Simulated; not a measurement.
A run. Input:

Input:
```yaml
crystal:
  lattice:
    - [2.8132877288, 0.0, 0.0]
    - [0.0, 2.8132877288, 0.0]
    - [0.0, 0.0, 2.8132877288]
  atoms:
    - { symbol: Be, position: [0.0, 0.0, 0.0] }
    - { symbol: Pd, position: [0.5, 0.5, 0.5] }
kpoints:
  mp_grid: { grid: [14, 14, 14] }
hamiltonian:
  xc: r2scan
  pseudopotentials: { kind: paw }
scf:
  occupations: { method: gaussian, width: 0.1 }
relax:
  f_tol: 0.01
  max_steps: 60
  cell: { stress_tol: 0.03 }
output: { eigenvalues: true }
```

Output (shortened):

```
Pseudopotential: Be, paw, valence charge 2
Pseudopotential: Pd, paw, valence charge 18
Functional definition: r2SCAN
Crystal: 2 atoms, lattice volume = 22.266 Å³
Basis set: ecut = 500 eV, 587 PW (Γ), exchange–correlation on 96×96×96 points (64 copies of the dense FFT grid, shifted against one another)
Bands: 14, of which v1, the nominal top of the filled ones, is band 10 counted from 1 (9 counted from 0)
Symmetry: 48 space group operations
Space group: Pm-3m (ITA 221), of the structure as read, at distance tolerance 2.8e-5 Å
k-points: 120 of 2744
SCF iter   1: F=—  HF=-7080.213076 eV  |F-HF|=—  |Δ(HF+E_count)|=         —  Δρ=1.26e-2  dr2=2.48e-2  dr2_τ=2.53e-2  ethr=1.77e-3  ⟨swp⟩=5.1  Hψ=9507  notcnv=0
preconditioner: auto → none
SCF iter   2: F=—  HF=-7080.242423 eV  |F-HF|=—  |Δ(HF+E_count)|=   2.93e-2  Δρ=6.43e-3  dr2=4.15e-3  dr2_τ=5.08e-4  ethr=1.24e-4  ⟨swp⟩=2.2  Hψ=3673  notcnv=0  defer=16
SCF iter   3: F=—  HF=-7080.241459 eV  |F-HF|=—  |Δ(HF+E_count)|=   9.64e-4  Δρ=2.41e-3  dr2=1.33e-3  dr2_τ=1.02e-4  ethr=2.08e-5  ⟨swp⟩=3.0  Hψ=2898  notcnv=0  defer=16
SCF iter   4: F=—  HF=-7080.241212 eV  |F-HF|=—  |Δ(HF+E_count)|=   2.48e-4  Δρ=2.56e-4  dr2=1.95e-5  dr2_τ=2.78e-6  ethr=6.63e-6  ⟨swp⟩=2.3  Hψ=2305  notcnv=0  defer=16
SCF iter   5: F=—  HF=-7080.241222 eV  |F-HF|=—  |Δ(HF+E_count)|=   9.98e-6  Δρ=1.09e-4  dr2=1.42e-6  dr2_τ=9.63e-8  ethr=9.73e-8  ⟨swp⟩=2.1  Hψ=2735  notcnv=0  defer=16
SCF iter   6: F=-7080.241224 eV  HF=-7080.241224 eV  |F-HF|=1.59e-9  |Δ(HF+E_count)|=   2.15e-6  Δρ=7.24e-6  dr2=5.30e-9  dr2_τ=8.77e-10  ethr=5.00e-10  ⟨swp⟩=3.4  Hψ=6802  notcnv=0
SCF 1 converged in 6 iterations: F = -7080.241224 eV  dr2 = 5.30e-9
relax step   1: F+E_penalty+E_count = -7080.24122383 eV  Δ(F+E_penalty+E_count) = +0.000e0 eV  max|allowed force component| = 0.0 eV/Å  Δτ_max = 0.0000 Å  P = -0.216 GPa  Ω = 22.266 Å³  (6 SCF iters, dr2 threshold 1.00e-7 eV, accepted)
Crystal: 2 atoms, lattice volume = 22.235 Å³
iter 1 solved again at ethr=1.95e-7 eV; its pass at ethr=3.10e-3 eV (dr2=3.90e-5 eV) is discarded
SCF iter   1: F=—  HF=-7080.241223 eV  |F-HF|=—  |Δ(HF+E_count)|=         —  Δρ=3.65e-4  dr2=4.13e-5  dr2_τ=3.90e-5  ethr=1.95e-7  ⟨swp⟩=1.0  Hψ=9112  notcnv=0
preconditioner: auto → none
SCF iter   2: F=—  HF=-7080.241285 eV  |F-HF|=—  |Δ(HF+E_count)|=   6.10e-5  Δρ=4.41e-4  dr2=4.13e-5  dr2_τ=4.03e-6  ethr=1.95e-7  ⟨swp⟩=2.0  Hψ=2765  notcnv=0
SCF iter   3: F=—  HF=-7080.241275 eV  |F-HF|=—  |Δ(HF+E_count)|=   9.40e-6  Δρ=7.84e-5  dr2=7.63e-7  dr2_τ=5.90e-8  ethr=1.95e-7  ⟨swp⟩=2.6  Hψ=2418  notcnv=0
SCF iter   4: F=—  HF=-7080.241275 eV  |F-HF|=—  |Δ(HF+E_count)|=   6.09e-8  Δρ=5.63e-5  dr2=5.39e-7  dr2_τ=1.77e-8  ethr=5.83e-10  ⟨swp⟩=5.3  Hψ=8092  notcnv=0
SCF iter   5: F=-7080.241275 eV  HF=-7080.241275 eV  |F-HF|=4.66e-8  |Δ(HF+E_count)|=   9.39e-8  Δρ=1.95e-5  dr2=6.56e-8  dr2_τ=2.16e-9  ethr=5.83e-10  ⟨swp⟩=2.5  Hψ=5932  notcnv=0
SCF 2 converged in 5 iterations: F = -7080.241275 eV  dr2 = 6.56e-8
relax step   2: F+E_penalty+E_count = -7080.24127506 eV  Δ(F+E_penalty+E_count) = -5.123e-5 eV  max|allowed force component| = 0.0 eV/Å  Δτ_max = 0.0000 Å  P = +0.042 GPa  Ω = 22.235 Å³  energy of the carried Pulay correction = +3.449e-5 eV  (5 SCF iters, dr2 …
Crystal: 2 atoms, lattice volume = 22.240 Å³
iter 1 solved again at ethr=3.45e-9 eV; its pass at ethr=3.10e-3 eV (dr2=6.89e-7 eV) is discarded
SCF iter   1: F=—  HF=-7080.241269 eV  |F-HF|=—  |Δ(HF+E_count)|=         —  Δρ=4.61e-5  dr2=7.44e-7  dr2_τ=1.12e-6  ethr=3.45e-9  ⟨swp⟩=1.9  Hψ=10150  notcnv=0
preconditioner: auto → none
SCF iter   2: F=—  HF=-7080.241270 eV  |F-HF|=—  |Δ(HF+E_count)|=   1.75e-6  Δρ=6.12e-5  dr2=7.42e-7  dr2_τ=7.13e-8  ethr=3.45e-9  ⟨swp⟩=2.0  Hψ=2723  notcnv=0
SCF iter   3: F=—  HF=-7080.241270 eV  |F-HF|=—  |Δ(HF+E_count)|=   1.65e-7  Δρ=1.43e-5  dr2=2.98e-8  dr2_τ=2.12e-9  ethr=3.45e-9  ⟨swp⟩=2.6  Hψ=2439  notcnv=0
SCF iter   4: F=—  HF=-7080.241270 eV  |F-HF|=—  |Δ(HF+E_count)|=   1.15e-9  Δρ=8.74e-6  dr2=1.29e-8  dr2_τ=4.23e-10  ethr=1.49e-10  ⟨swp⟩=2.0  Hψ=2885  notcnv=0
SCF iter   5: F=-7080.241270 eV  HF=-7080.241270 eV  |F-HF|=4.82e-10  |Δ(HF+E_count)|=   2.50e-9  Δρ=1.95e-6  dr2=6.57e-10  dr2_τ=2.17e-11  ethr=2.21e-11  ⟨swp⟩=2.2  Hψ=6097  notcnv=0
SCF 3 converged in 5 iterations: F = -7080.241270 eV  dr2 = 6.57e-10
relax step   3: F+E_penalty+E_count = -7080.24127013 eV  Δ(F+E_penalty+E_count) = +4.928e-6 eV  max|allowed force component| = 0.0 eV/Å  Δτ_max = 0.0000 Å  P =  0.000 GPa  Ω = 22.240 Å³  energy of the carried Pulay correction = +2.887e-5 eV  (5 SCF iters, dr2 …
Crystal: 2 atoms, lattice volume = 22.240 Å³
iter 1 solved again at ethr=4.72e-8 eV; its pass at ethr=3.10e-3 eV (dr2=9.44e-6 eV) is discarded
SCF iter   1: F=—  HF=-7080.241243 eV  |F-HF|=—  |Δ(HF+E_count)|=         —  Δρ=5.07e-6  dr2=1.38e-9  dr2_τ=4.26e-9  ethr=4.72e-8  ⟨swp⟩=3.0  Hψ=13737  notcnv=0
preconditioner: auto → none
SCF iter   2: F=—  HF=-7080.241243 eV  |F-HF|=—  |Δ(HF+E_count)|=   2.22e-7  Δρ=2.79e-6  dr2=1.09e-9  dr2_τ=2.42e-10  ethr=6.90e-12  ⟨swp⟩=2.3  Hψ=2950  notcnv=0
SCF iter   3: F=—  HF=-7080.241243 eV  |F-HF|=—  |Δ(HF+E_count)|=  5.64e-11  Δρ=1.63e-6  dr2=2.69e-10  dr2_τ=7.63e-11  ethr=5.44e-12  ⟨swp⟩=2.1  Hψ=2291  notcnv=0
SCF iter   4: F=—  HF=-7080.241243 eV  |F-HF|=—  |Δ(HF+E_count)|=  5.09e-11  Δρ=3.58e-7  dr2=9.32e-12  dr2_τ=4.31e-12  ethr=1.34e-12  ⟨swp⟩=2.7  Hψ=2734  notcnv=0
SCF iter   5: F=-7080.241243 eV  HF=-7080.241243 eV  |F-HF|=0.00e0  |Δ(HF+E_count)|=  1.27e-11  Δρ=3.07e-8  dr2=9.28e-14  dr2_τ=7.24e-14  ethr=1.00e-12  ⟨swp⟩=4.9  Hψ=6128  notcnv=0
SCF 4 converged in 5 iterations: F = -7080.241243 eV  dr2 = 9.28e-14
relax step   4: F+E_penalty+E_count = -7080.24124268 eV  Δ(F+E_penalty+E_count) = +2.745e-5 eV  max|allowed force component| = 0.0 eV/Å  Δτ_max = 0.0000 Å  P = -0.001 GPa  Ω = 22.240 Å³  stress off target by 9.41e-4 GPa  SCF on the basis re-selected at this …
basis re-selected at this cell: Δ(F+E_penalty+E_count) = +2.745e-5 eV, ΔP = -0.001 GPa vs the last step
the relaxation is at rest under the 48 symmetry operations that the run kept from its start: a minimum is not shown …
SCF converged after 5 iterations
Stability not checked: this state was not tested for a lower state beside it, because too few of the mixer's solves of this state at the end of the SCF gave a …
Free energy (F): -7080.241243 eV
Harris-Foulkes:  -7080.241243 eV  (|F-HF|=0.00e0)
Internal energy: -7080.236770 eV  (E = F + TS)
E sigma→0 (E₀):  -7080.239006 eV
Entropy (-TS):   -0.004473 eV (-2.237 meV/atom)
Fermi energy:    16.851587 eV
--- Per-component energies (eV) ---
  E_band       = -208.996565
  E_kinetic    = 534.980689
  E_local      = -2206.430660  (includes V_loc(G=0)·N_el)
  E_nonlocal   = 219.824382
  E_hartree    = 914.488166
  E_xc         = -180.050562
  E_vxc        = -257.316253  (∫ρ·V_xc dr)
  E_paw        = -3832.141162  (= ΣΔE_a)
  E_vpaw       = -347.870192  (= ΣTr[D̂ρ^β])
  E_aug_tail   = 0.000113  (compensation charges beyond the density's cutoff)
  E_vtau       = 18.839029  (kinetic-family band-sum trace: ∫τ·v_τ [+ j·A + Jᵃ·Aᵃ] dr)
  E_ewald      = -2530.443621
  E_core_change = -0.464114  (= ΣΔE_core)
  E_smearing   = -0.004473  (= −TS)
  E_closure    =  0.000000  (closes the sum)
  Σ components = -7080.241243   (vs F -7080.241243, Δ=0.00e0)
  [band-id]    e_kinetic+e_local+e_nonlocal+2·e_hartree+e_vxc+e_vpaw+e_augmentation_tail+e_vtau = -208.996561   (vs E_band -208.996565, Δ=4.21e-6)
--- Forces (eV/Å), atoms counted from 1 ---
  atom   1  Be     0.00000000     0.00000000     0.00000000
  atom   2  Pd     0.00000000     0.00000000     0.00000000
  max |Σ_I F_I| component: 0.0 eV/Å
--- Stress (GPa, compression-positive) ---
       -0.000941       0.000000       0.000000
        0.000000      -0.000941       0.000000
        0.000000       0.000000      -0.000941
  P = ⅓ Tr σ = -0.0009 GPa (-0.009 kbar)
--- Band table (eV; the first three rows and the last of 120) ---
  k-point 0: bands = ["-71.0559", "-35.8482", "-35.8482", "-35.8482", "6.6092", "11.0065", "11.0065", "14.3534", "14.3534", "14.3534", "22.7388", "22.7388", "22.7388", "31.6160"]
  k-point 1: bands = ["-71.0551", "-35.8578", "-35.8473", "-35.8473", "6.7140", "11.0307", "11.0590", "14.2531", "14.2531", "14.3607", "22.3058", "22.9357", "22.9357", "31.4438"]
  k-point 2: bands = ["-71.0530", "-35.8849", "-35.8449", "-35.8449", "7.0192", "11.0994", "11.2068", "13.9884", "13.9884", "14.3811", "21.2579", "23.4898", "23.4898", "30.9785"]
  k-point 119: bands = ["-71.0106", "-35.9984", "-35.9984", "-35.9984", "10.1019", "10.1019", "10.1019", "15.5381", "15.5381", "21.9727", "22.8029", "22.8029", "22.8029", "23.9584"]
--- Relaxed structure (3 steps of the walk, 3 accepted, 1 SCFs on fresh bases) ---
  F+E_penalty+E_count = -7080.24124268 eV   max|allowed force component| = 0.0 eV/Å   (the final SCF, on the basis selected at the relaxed cell)
  cell:  # Å, volume = 22.2402 Å³
    - [2.8121986498799427, 0.0, 0.0]
    - [0.0, 2.8121986498799427, 0.0]
    - [0.0, 0.0, 2.8121986498799427]
  atoms:
    - { symbol: Be, position: [1.783561002682564e-48, 0.0, 0.0] }
    - { symbol: Pd, position: [0.5, 0.5, 0.5] }
```

Cost: roughly 21 core-seconds on shared cores.

The workflow started from a Materials Project entry (that database holds measured and hypothetical structures alike); the Crystallography Open Database files this formula in space group No. 221, but the cells were not matched. Whether it is the stable phase at ambient conditions was not checked. The cell was relaxed with r²SCAN under the symmetry of its start; whether a distortion lowers the energy is not shown. The run is not spin-polarised. Scalar-relativistic: spin–orbit coupling is off unless named, which matters more the heavier the elements.

Potentials: the later of the program's two PAW sets.

The program is a plane-wave DFT code.
